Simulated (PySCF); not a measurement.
A molecule has these computed properties:

dipole moment (ωB97X/def2-TZVP, PySCF; gas phase, geometry B3LYP-D3(BJ)/def2-SVP): 3.06 D
highest occupied level (ωB97X/def2-TZVP, PySCF; gas phase, geometry B3LYP-D3(BJ)/def2-SVP): -9.50 eV
dipole moment (PBE/def2-TZVP, PySCF; gas phase, geometry B3LYP-D3(BJ)/def2-SVP): 2.70 D
highest occupied level (PBE/def2-TZVP, PySCF; gas phase, geometry B3LYP-D3(BJ)/def2-SVP): -5.91 eV
orbital gap (ωB97X/def2-TZVP, PySCF; gas phase, geometry B3LYP-D3(BJ)/def2-SVP): 10.87 eV
orbital gap (PBE/def2-TZVP, PySCF; gas phase, geometry B3LYP-D3(BJ)/def2-SVP): 4.08 eV

### Question
Which substance is it?
A) C5H4F2O (SMILES C=C=C1CC(F)(F)O1)
B) C2H7BFNO (SMILES CCNB(O)F)
C) C2H3ClF2Si (SMILES F/C=C\[Si@H](F)Cl)
D) C2H7FSi2 (SMILES F[SiH2]/C=C\[SiH3])

### Answer
A, C5H4F2O (SMILES C=C=C1CC(F)(F)O1). The others differ: C2H3ClF2Si (SMILES F/C=C\[Si@H](F)Cl) has orbital gap 4.96 eV (PBE/def2-TZVP, PySCF; gas phase, geometry PBE-D3(BJ)/def2-SVP) and highest occupied level -7.15 eV (PBE/def2-TZVP, PySCF; gas phase, geometry PBE-D3(BJ)/def2-SVP); C2H7FSi2 (SMILES F[SiH2]/C=C\[SiH3]) has highest occupied level -6.99 eV (PBE/def2-TZVP, PySCF) and orbital gap 4.75 eV (PBE/def2-TZVP, PySCF); C2H7BFNO (SMILES CCNB(O)F) has orbital gap 5.84 eV (PBE/def2-TZVP, PySCF; gas phase, geometry PBE-D3(BJ)/def2-SVP) and orbital gap 12.48 eV (ωB97X/def2-TZVP, PySCF; gas phase, geometry PBE-D3(BJ)/def2-SVP).
